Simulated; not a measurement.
TiAlB in space group Cmcm (No. 63; Al on 4c, B on 4c, Ti on 4c), plane-wave PAW PBEsol, all energies at zero smearing, with the estimated change up to a 700 eV cutoff added, with one set of potentials and settings (totals compare only within such a set). Cell of 6 atoms (2 Al, 2 B, 2 Ti): -6306.209 eV.

| element | reference phase | E (eV/atom) |
|---|---|---|
| Al | Fm-3m, 1 atoms in the cell | -524.5512 |
| B | R-3m, 12 atoms in the cell | -152.6704 |
| Ti | P6/mmm, 3 atoms in the cell | -2473.9163 |

Formation energy per atom, worked out: (-6306.209 − 2×(-524.5512) − 2×(-152.6704) − 2×(-2473.9163))/6 = -0.655 eV/atom (-63 kJ per mol of atoms), at 0 K, without zero-point energy or fitted corrections.

The start of the workflow was typed in or built on a structure type; neither database checked (COD, Materials Project) lists it. Its standing as an ambient phase is unchecked. Symmetry was held in the PBEsol relaxation; its stability against distortions is not shown here. The run is not spin-polarised. The references are the lowest solids computed at this level, not always the standard phases.

Potentials: the earlier of the program's two PAW sets. The files were generated under PBE; for other functionals the program regenerates the frozen cores, and for LDA and PBEsol the local potential too.
